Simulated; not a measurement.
Te₂Rh:
```cif
data_RhTe2
_chemical_formula_sum 'Rh1 Te2'
_space_group_name_H-M_alt 'P-3m1'
_space_group_IT_number 164
_space_group_name_Hall '-P 3 2"'
_cell_length_a 3.88714
_cell_length_b 3.88714
_cell_length_c 5.24732
_cell_angle_alpha 90.000
_cell_angle_beta 90.000
_cell_angle_gamma 120.000
loop_
_atom_site_label
_atom_site_type_symbol
_atom_site_symmetry_multiplicity
_atom_site_Wyckoff_symbol
_atom_site_fract_x
_atom_site_fract_y
_atom_site_fract_z
_atom_site_occupancy
Rh1 Rh 1 a 0.00000 0.00000 0.00000 1
Te1 Te 2 d 0.33333 0.66667 0.25702 1
```

Relaxed at zero pressure with LDA in a plane-wave PAW code.

Task: The volume is raised by 6 % and shape and atoms relax at that volume. What pressure results, and how do the axes share the change?

Result: -3.0 GPa; a 0.9 %, b 0.9 %, c 4.0 %; the energy rises by 14 meV/atom.

Task: Give the new structure.

Result: 
Space group P-3m1 (No. 164); a = 3.924 Å, b = 3.924 Å, c = 5.459 Å, α = 90.00°, β = 90.00°, γ = 120.00°

| atom | site | symmetry | x | y | z |
|---|---|---|---|---|---|
| Rh | 1a | -3m. | 0.0000 | 0.0000 | 0.0000 |
| Te | 2d | 3m. | 0.3333 | 0.6667 | 0.2464 |

The phase is kept; no other phase was compared at this pressure.

The workflow started from an entry of the Crystallography Open Database (COD), which files this formula under 2 space groups. Whether it is the stable phase at ambient conditions was not checked. The cell was relaxed with LDA under the symmetry of its start; its stability against distortions is not shown here. The run is not spin-polarised. A crystal of weakly bound layers computed without a dispersion correction: the cell and the soft elastic constants depend strongly on that. Scalar-relativistic: spin–orbit coupling is off unless named, which matters more the heavier the elements.

Potentials: the later of the program's two PAW sets.
